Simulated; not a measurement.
**Ge, first-principles data**

Ge:
```cif
data_Ge8
_chemical_formula_sum 'Ge8'
_space_group_name_H-M_alt 'P 1'
_space_group_IT_number 1
_cell_length_a 4.02077
_cell_length_b 4.02077
_cell_length_c 13.20618
_cell_angle_alpha 90.000
_cell_angle_beta 90.000
_cell_angle_gamma 120.000
loop_
_space_group_symop_operation_xyz
  'x, y, z'
loop_
_atom_site_label
_atom_site_type_symbol
_atom_site_fract_x
_atom_site_fract_y
_atom_site_fract_z
_atom_site_occupancy
Ge1 Ge 0.00000 0.00000 0.40685 1
Ge2 Ge 0.00000 0.00000 0.59315 1
Ge3 Ge 0.00000 0.00000 0.90685 1
Ge4 Ge 0.00000 0.00000 0.09315 1
Ge5 Ge 0.33333 0.66667 0.34410 1
Ge6 Ge 0.66667 0.33333 0.65590 1
Ge7 Ge 0.66667 0.33333 0.84410 1
Ge8 Ge 0.33333 0.66667 0.15590 1
```

Space group P6_3/mmc (No. 194); conventional cell a = b = 4.0208 Å, c = 13.2062 Å, α = β = 90.00°, γ = 120.00°.

Method: PBE+D3(BJ) (plane waves, PAW). The cell and atoms are relaxed at this level. Other levels are named where they apply.

**Cell and energy**

```
Item                  Value
---------------  ----------
Volume per atom    23.11 Å³
Density          5.22 g/cm³
```

**Electronic structure**

```
Property                                                                                                   Result
------------------------------------  ---------------------------------------------------------------------------
Electronic character                  no gap, with almost no states at the Fermi level (zero-gap or semimetallic)
Density of states at the Fermi level                                 0.01 states/eV per atom (mean over ±0.08 eV)
```

The first step of the workflow began from a Materials Project structure, measured or hypothetical; the Crystallography Open Database copy checked does not list it. It is not the phase usual at ambient conditions (space group No. 227). Symmetry was held in the PBE+D3(BJ) relaxation; its stability against distortions is not shown here. Scalar-relativistic: spin–orbit coupling is off unless named, which matters more the heavier the elements.

Potentials: the later of the program's two PAW sets.
